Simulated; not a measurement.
Values for one crystal, relaxed and computed with DFT-r²SCAN with PAW potentials; other levels are named.

Volume per atom: 9.46 Å³
Band gap: 0.86 eV (indirect)
Valence-band maximum: at F
Hole effective mass: 3.2, 5.3, 9.5 mₑ (principal values)
Bulk modulus (Birch–Murnaghan fit): 198 GPa
Electron effective mass: 1.3, 1.3, 2.8 mₑ (principal values)
Conduction-band minimum: at T

### Question
Which compound is it?
(A) MnO2, rutile
(B) MnO, wurtzite
(C) Nb2O5, C2/m (Nb on 4i, O on 4i, O on 2a, O on 4i)
(D) CoO, nearly rock salt

### Answer
D, CoO, nearly rock salt

Space group R-3m (nearly rock salt). The cell lies within 0.08 Å of space group Fm-3m (rock salt), so the lower symmetry may be a remainder of the relaxation or due to the spin order. Symmetry was held in the r²SCAN relaxation, as lowered by the spin order. Magnetic state: antiferromagnetic, chosen from 4 collinear starts compared on coarse meshes (ties went to the first, and starts can fall back to one state), not a proven ground state. Textbook magnetic order: antiferromagnetic. Other orbital occupations within this spin state were not tried. No Hubbard U is applied.

Potentials: the later of the program's two PAW sets.
